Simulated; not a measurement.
This cell of Ba (fcc, Cu type) is off equilibrium:

```
Ba
1.0
    0.00000     2.99333     2.99333
    2.99333     0.00000     2.99333
    2.99333     2.99333     0.00000
Ba
1
Direct
  0.00000   0.00000   0.00000
```

The numbers are results of PBEsol (plane waves to 420 eV, PAW, scalar-relativistic), not measurements. k mesh 13×13×13 (Γ-centred), Fermi-Dirac smearing 0.05 eV. Energies are smeared free energies. Stress and pressure are positive under compression. With partly filled bands, the response to shear is sensitive to the k mesh, so small differences along c/a are uncertain. Ba was relaxed with its symmetry unable to fall. This structure of Ba comes from the Materials Project and wasn't matched to a measured cell, so whether it has been observed is unchecked; the measured ambient cells at hand have space group No. 229.

Problem. Give the stress tensor in GPa and the pressure.

Solution. 
```
    0.8      0.0      0.0
    0.0      0.8      0.0
    0.0      0.0      0.8
```
The pressure, a third of the trace, is 0.8 GPa.

Problem. It is the relaxed cell deformed to V/V₀ = 0.920, (c/a)/(c/a)₀ = 1.000, c along z, fractional positions held. What is its energy relative to the relaxed cell?

Solution. 11 meV/atom.

(Under strain, the slope of the energy per volume gives the stress and its curvature an elastic modulus.)
